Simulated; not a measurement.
BeS:
```yaml
crystal:
  lattice:
    - [0.00000, 2.29478, 2.29478]
    - [2.29478, 0.00000, 2.29478]
    - [2.29478, 2.29478, 0.00000]
  atoms:
    - { symbol: S, position: [0.00000, 0.00000, 0.00000] }
    - { symbol: Be, position: [0.50000, 0.50000, 0.50000] }
```

Relaxed with PBEsol. Special points in fractions of this cell's reciprocal vectors: Γ (0.000, 0.000, 0.000); X (0.500, 0.000, 0.500); U (0.625, 0.250, 0.625); K (0.375, 0.375, 0.750); L (0.500, 0.500, 0.500); W (0.500, 0.250, 0.750).

Problem. List the band energies nearest the valence-band maximum at these points for DFT-PBEsol with PAW potentials.

Solution. In eV from the valence-band maximum; about four levels below and three above (degenerate sets whole), none deeper than 8.9 eV; points with the same levels are listed once.

| k | below | above |
|---|---|---|
| Γ | -0.32 -0.32 -0.32 | 5.54 8.60 8.60 8.60 |
| X | -7.09 -3.33 -3.33 | 0.94 4.02 12.00 12.00 |
| U | -6.37 -5.38 -2.62 | 2.18 7.37 8.15 |
| L | -7.50 -0.55 -0.55 | 3.81 3.81 4.05 |
| W | -5.69 -5.69 -4.11 | 4.99 5.50 9.15 9.15 |

Space group Fm-3m (rock salt). The start of the workflow was typed in or built on a structure type; neither database checked (COD, Materials Project) lists it. COD files the formula under space group No. 216, so this cell is another polymorph or a model. Its standing as an ambient phase is unchecked. Symmetry was held in the PBEsol relaxation. At this level the phase is dynamically unstable (imaginary phonons).

Potentials: the earlier of the program's two PAW sets. The files were generated under PBE; for other functionals the program regenerates the frozen cores, and for LDA and PBEsol the local potential too.
